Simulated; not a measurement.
LiAcS2 (NaFeO2-type structure)

Level of theory: DFT, PBEsol, scalar-relativistic, no spin polarisation; plane waves to 600 eV with PAW datasets, Γ-centred 6×6×6 mesh, 0.05 eV Gaussian smearing; PAW files: the program's generated set soft_2.

```yaml
crystal:
  lattice:
    - [2.13222, 1.23104, 6.09257]
    - [-2.13222, 1.23104, 6.09257]
    - [0.00000, -2.46207, 6.09257]
  atoms:
    - { symbol: Li, position: [0.50000, 0.50000, 0.50000] }
    - { symbol: Ac, position: [0.00000, 0.00000, 0.00000] }
    - { symbol: S, position: [0.24475, 0.24475, 0.24475] }
    - { symbol: S, position: [0.75525, 0.75525, 0.75525] }
```

The structure was built from a prototype; whether the compound forms in it isn't claimed.

The cell above was scaled in volume, and shape and atoms were relaxed at each volume within its symmetry. Energies are counted from the cell above.

The cell is relaxed to zero pressure at this level.

```csv
V (Å³/atom),ΔE (meV/atom),P from the stress (GPa)
23.028,4.54,1.63
23.508,1.01,0.74
23.988,0.00,-0.05
24.468,1.24,-0.78
24.947,4.47,-1.41
```

**Question.** Do the energies and the pressures agree? Compare −ΔE/ΔV between neighbouring points (1 meV/Å³ = 0.1602 GPa) with the mean of their pressures.

**Answer.** 
```
interval (Å³/atom)  −ΔE/ΔV (GPa)  mean P (GPa)
    23.03 to 23.51           1.2           1.2
    23.51 to 23.99           0.3           0.3
    23.99 to 24.47          -0.4          -0.4
    24.47 to 24.95          -1.1          -1.1
```
They differ by 0.02 GPa at most.

**Question.** What do the two routes give for V0, B0 and B0′?

**Answer.** A third-order Birch–Murnaghan fit of the energies: V0 = 23.95 Å³/atom, B0 = 38 GPa, B0′ = 4.8. A polynomial of P in ln V, with B = −dP/d ln V at P = 0: V0 = 23.95 Å³/atom, B0 = 38 GPa, B0′ = 4.4.

B0·V0 = 37.7 GPa × 23.95 Å³ = 5.63 eV/atom sets the scale: near the minimum ΔE ≈ ½ B0 V0 x², with x = V/V0 − 1, and a pressure of 0.4 GPa squeezes the volume by about 1 %. At the ends of the curve: x = −3.9 % predicts 4.2 meV/atom and the run gives 4.5; x = +4.1 % predicts 4.8 meV/atom and the run gives 4.5. The curve is steeper than the parabola on the compressed side and flatter on the expanded side: the bulk modulus rises with pressure.

 Scalar-relativistic only: spin–orbit splittings of the heavy atoms' levels are missing.

Wall-clock times with 4 atoms in the input, where recorded: PBEsol fixed-volume relaxation (4 runs), 16 to 19 s each; PBEsol single point, 19 s. They ran on 4 threads of Arm Neoverse N1. Launch command: `dft run input.yaml --threads 4 --pin off --max-ram 4096MiB --backend cpu --events-out ev --progress --plain --runs-dir out`. The times give a sense of scale, and aren't a controlled comparison. The hosts were shared with other jobs. The program was a development build.
